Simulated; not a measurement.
In LDA in a plane-wave PAW code, PbI2 in the hexagonal phase (P6_3mc; Pb on 2b, I on 2b, I on 2a) relaxes to a = 4.464 Å, c = 13.650 Å. Pb has 6 nearest neighbours from 3.18 Å (octahedral); I on 2b has 3 nearest neighbours from 3.18 Å (trigonal pyramidal); I on 2a has 3 nearest neighbours from 3.18 Å (trigonal pyramidal). Its formation energy from the elements is -0.58 eV/atom, with no fitted shifts.

It is gapped at this level: 1.92 eV (direct). The valence maximum lies at Γ and the conduction minimum at Γ. HSE06 on the same cell gives 2.77 eV. Gap from LDA with spin–orbit coupling: 1.15 eV. The electron mass is 0.21, 0.21, 1.0 mₑ (principal values). The hole mass is 0.46, 0.61, 0.61 mₑ (principal values).

An equation-of-state fit gives a bulk modulus of 15.5 GPa. Perturbation theory gives ε∞ = 7.32 (xx = yy), 5.92 (zz). Born charges are Pb +3.37, I -1.71 to -1.66 e. Bader charges are Pb +0.84, I -0.42 e.

The first step of the workflow began from a Materials Project structure, measured or hypothetical; the Crystallography Open Database files this formula in space group No. 186, but the cells were not matched. It is not the phase usual at ambient conditions (space group No. 164). Symmetry was held in the LDA relaxation; whether a distortion lowers the energy is not shown. A crystal of weakly bound layers computed without a dispersion correction: the cell and the soft elastic constants depend strongly on that. The references are the lowest solids computed at this level, not always the standard phases. Spin–orbit coupling is left out wherever it is not named.

Potentials: the later of the program's two PAW sets.
